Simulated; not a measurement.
A scan (energy against volume; even scaling of the relaxed cell, symmetry kept) gave these values. These are PBEsol (plane waves to 420 eV, PAW, scalar-relativistic) values and carry that method's errors.

* **Bulk modulus at fixed cell shape B₀ (third-order Birch-Murnaghan fit)**: 168 GPa
* **Pressure derivative B₀′ (fit)**: 4.3
* **Equilibrium volume of the fit**: 12.43 Å³/atom

Problem. Of these crystals, all scanned alike, which one is it?
A) Ni₂P (space group P-62m)
B) Ti₃AlC₂ (space group P6_3/mmc)
C) InSb (space group Cmcm)

Solution. B, Ti₃AlC₂ (space group P6_3/mmc). The others have, for the bulk modulus at fixed cell shape: InSb 48.5 GPa, Ni2P 220 GPa

All were relaxed with their symmetry unable to fall. Ni2P is run without spin polarisation. Spin-orbit coupling is left out. This structure of InSb comes from the Materials Project and wasn't matched to a measured cell, so whether it has been observed is unchecked; the measured ambient cells at hand have space group No. 216. Ti3AlC2 is run without spin polarisation. With the shape held, the modulus is that of even scaling; a crystal free to change shape is softer.

(Under strain, the slope of the energy per volume gives the stress and its curvature an elastic modulus.)
